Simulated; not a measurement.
FeBiO$_{3}$:
```xyz
5
Lattice="3.7938 0.0000 0.0000 0.0000 3.7938 0.0000 0.0000 0.0000 3.7938" Properties=species:S:1:pos:R:3 pbc="T T T"
Bi     1.8969     1.8969     1.8969
Fe     0.0000     0.0000     0.0000
O      0.0000     0.0000     1.8969
O      0.0000     1.8969     0.0000
O      1.8969     0.0000     0.0000
```
Starting moments (μB, in the order of the atoms Bi Fe O O O): 0.0 2.3 0.1 0.1 0.1.

Relaxed with PBEsol. Special points in fractions of this cell's reciprocal vectors: Γ (0.000, 0.000, 0.000); X (0.000, 0.500, 0.000); M (0.500, 0.500, 0.000); R (0.500, 0.500, 0.500).

### Question
List the band energies nearest the Fermi level at these points for DFT-PBEsol with PAW potentials.

### Answer
In eV from the Fermi level; about four levels below and three above (degenerate sets whole), none deeper than 8.9 eV; points with the same levels are listed once.

```json
[
 {"k": "Γ ↑", "below": "-3.27 -3.27 -3.27 -1.90 -1.90", "above": "4.38 4.38 4.38"},
 {"k": "X ↑", "below": "-1.90 -1.65 -1.65 -0.61", "above": "0.48 2.94 2.94"},
 {"k": "M ↑", "below": "-1.46 -1.46 -1.03 -0.91", "above": "1.20 2.26 2.26"},
 {"k": "R ↑", "below": "-2.44 -2.44 -2.44 -1.90 -1.90 -1.90", "above": "2.49 2.49 3.97 3.97 3.97"},
 {"k": "Γ ↓", "below": "-3.18 -3.18 -3.18 -1.05 -1.05 -1.05", "above": "0.47 0.47 4.44 4.44 4.44"},
 {"k": "X ↓", "below": "-3.01 -3.01 -2.48 -1.04 -0.54", "above": "0.41 0.41 0.47"},
 {"k": "M ↓", "below": "-4.92 -4.92 -4.45 -2.21", "above": "0.48 0.48 0.93"},
 {"k": "R ↓", "below": "-6.36 -6.36 -2.25 -2.25 -2.25", "above": "0.35 0.35 0.35"}
]
```

Space group Pm-3m (cubic perovskite). The start of the workflow was typed in or built on a structure type; neither database checked (COD, Materials Project) lists it. It is not the phase usual at ambient conditions (space group No. 161). The PBEsol relaxation kept the symmetry of its start; its stability against distortions is not shown here. Spin order of the final state: ferromagnetic, chosen from 4 collinear starts compared on coarse meshes (ties went to the first, and starts can fall back to one state), not a proven ground state. No Hubbard U is applied. The compound may be a true metal, but semilocal functionals without U, or a wrong spin order, can also close a gap. Scalar-relativistic: spin–orbit coupling is off unless named, which matters more the heavier the elements.

Potentials: the earlier of the program's two PAW sets. The files were generated under PBE; for other functionals the program regenerates the frozen cores, and for LDA and PBEsol the local potential too.
